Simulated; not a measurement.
In DFT-r²SCAN with PAW potentials, LaSb in the rock salt structure (Fm-3m) relaxes to a = 6.564 Å. La has 6 nearest neighbours from 3.28 Å (octahedral); Sb has 6 nearest neighbours from 3.28 Å (octahedral). Against the elements it lies at -148 kJ/mol-atom, with no fitted shifts.

Electronic character: metallic (no gap).

The workflow started from a Materials Project entry (that database holds measured and hypothetical structures alike); the Crystallography Open Database files this formula in space group No. 225, but the cells were not matched. Its standing as an ambient phase is unchecked. Symmetry was held in the r²SCAN relaxation; whether a distortion lowers the energy is not shown. A small band overlap can be real or an error of a semilocal functional. The references are the lowest solids computed at this level, not always the standard phases. Scalar-relativistic: spin–orbit coupling is off unless named, which matters more the heavier the elements.

Potentials: the later of the program's two PAW sets.
